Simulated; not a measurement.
## Calculated gradients and hyperfine constants around a point defect for Li2O with an O vacancy

Defect: an O vacancy, cell charge +1, 23 atoms; a supercell of Li2O (antifluorite type, Fm-3m) built from a computed structure from the Materials Project (it need not be an observed phase), with the ions relaxed around the defect (PBE).

```
CELL_PARAMETERS angstrom
0.00000 4.65371 4.65371
4.65371 0.00000 4.65371
4.65371 4.65371 0.00000
ATOMIC_POSITIONS crystal
Li 0.37844 0.37844 0.37844
Li 0.37844 0.37844 0.86467
Li 0.37844 0.86467 0.37844
Li 0.40599 0.86467 0.86467
Li 0.86467 0.37844 0.37844
Li 0.86467 0.40599 0.86467
Li 0.86467 0.86467 0.40599
Li 0.86467 0.86467 0.86467
Li 0.13533 0.13533 0.13533
Li 0.13533 0.13533 0.59401
Li 0.13533 0.59401 0.13533
Li 0.13533 0.62156 0.62156
Li 0.59401 0.13533 0.13533
Li 0.62156 0.13533 0.62156
Li 0.62156 0.62156 0.13533
Li 0.62156 0.62156 0.62156
O 0.00000 0.00000 0.50000
O 0.00000 0.50000 0.00000
O 0.00000 0.50000 0.50000
O 0.50000 0.00000 0.00000
O 0.50000 0.00000 0.50000
O 0.50000 0.50000 0.00000
O 0.50000 0.50000 0.50000
```

Sites (sets of like atoms) are named by element and the number of their first atom in this list.

The vacancy sits at fractional position (0.0000, 0.0000, 0.0000).

Method: Kohn–Sham DFT, r2SCAN, plane waves and PAW, scalar-relativistic, collinear spin, 500 eV cutoff, Γ-centred 4×4×4 k-points, Fermi–Dirac smearing 0.01 eV, cell charge +1. Start moments as typed (μB): 0 0 0 0.5 0 0.5 0.5 0.5 0.5 0.5 0.5 0 0.5 0 0 0 0 0 0 0 0 0 0 by atom.

C_Q = eQV_zz/h, which is 24.18 MHz for Q = 1 b and V_zz = 10²¹ V/m²; η = (V_xx − V_yy)/V_zz.

Moments used: Q(7Li) = -40.10 mb; Q(17O) = -25.58 mb.

A_iso = (2μ₀/3) g_e μB g_N μN ρ_s(0)/(2S h), the Fermi-contact part, from the all-electron spin density at the nucleus; none is given for heavy atoms that carry spin.

**Question.** What gradients do the nuclei at and around the defect feel?

**Answer.** The cell carries 1 unpaired electron (S = 1/2).

```csv
site,atoms alike,distance (Å),to the next image (Å),V_zz (10²¹ V/m²),η,C_Q (MHz),m (μB),A_iso (MHz)
Li4,8,2.18,4.96,0.30,0.00,-0.288,0.01,23.1 (7Li)
O17,6,3.29,3.29,-0.24,0.56,0.150,0.02,-11.5 (17O)
Li1,8,3.87,3.87,-0.029,0.00,0.028,0.00,-0.8 (7Li)
O23,1,4.65,4.65,0.00,–,0,0.00,-3.2 (17O)
```

In the pure host every site is cubic and has no gradient, so all of these come from the defect and its images; values under about 0.05 can also be noise of the relaxation.

The defect repeats with the cell of 23 atoms, so it feels its images. O17, Li1 and O23 lie about as near to a second image as to the first, so V_zz and η there (zeros too) aren't those beside a lone defect. The relaxation keeps the symmetry of the vacancy's site, so distortions that break it, Jahn–Teller ones too, aren't explored. A uniform background compensates the cell's charge. The program didn't check the stability of this electronic state in full, so a lower one may lie near. With these PAW files V_zz is typically within 2 to 3 % of all-electron values, but misses above 10 % occur on Li. With a gap of 0.6 eV on this mesh, small gradients can still move by 0.1 × 10²¹ V/m² or more as the k-mesh gets denser. The cell keeps the host's lattice, and with the defect in it the r2SCAN pressure is 7 GPa (in a charged cell this depends on the convention for the mean potential). Semilocal functionals spread defect spins too far and underestimate core polarisation.

The run took 68 s of wall time (68 s of CPU time) and 1.1 GiB at its peak, on 1 thread of Arm Neoverse V2 (aarch64; 8 cores open to the job, memory cap 3.0 GiB, no GPU), a shared host with a load of 0.4 a core.
